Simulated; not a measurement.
Theory: DFT PBEsol, scalar-relativistic, plane waves, PAW.

Plane waves to 420 eV, a k mesh through Γ of 15×15×4 on the computed 4-atom cell and Gaussian smearing (0.10 eV); no spin polarisation.

```
CELL_PARAMETERS angstrom
3.47630 0.00000 0.00000
-1.73815 3.01056 0.00000
0.00000 0.00000 10.83258
ATOMIC_POSITIONS crystal
Y 0.66667 0.33333 0.50000
Mg 0.66667 0.33333 0.00000
Mg 0.33333 0.66667 0.20978
Mg 0.33333 0.66667 0.79022
```

Is this geometry at equilibrium? Which atom feels the largest force?

It isn't. Atom 4 (Mg) feels (0.00, 0.00, -0.85) eV/Å, 0.855 eV/Å in size, and symmetry-related atoms feel the same size.

Give all forces and the stress.

```json
{"atom": "Y1", "Fx": "0.000", "Fy": "0.000", "Fz": "0.000"}
{"atom": "Mg2", "Fx": "0.000", "Fy": "0.000", "Fz": "0.000"}
{"atom": "Mg3", "Fx": "0.000", "Fy": "0.000", "Fz": "0.855"}
{"atom": "Mg4", "Fx": "0.000", "Fy": "0.000", "Fz": "-0.855"}
```
Stress (GPa, compression positive):
```
-3.50  0.00  0.00
 0.00 -3.50  0.00
 0.00  0.00 -1.99
```

Time and hardware: the PBEsol single point behind this (4 atoms in its input) took 30 s on one thread (processor not recorded). Launch command: `dft run input.yaml --threads 1 --pin off --max-ram 1331MiB --backend cpu --events-out ev --progress --plain --runs-dir out`. The program was a development build.
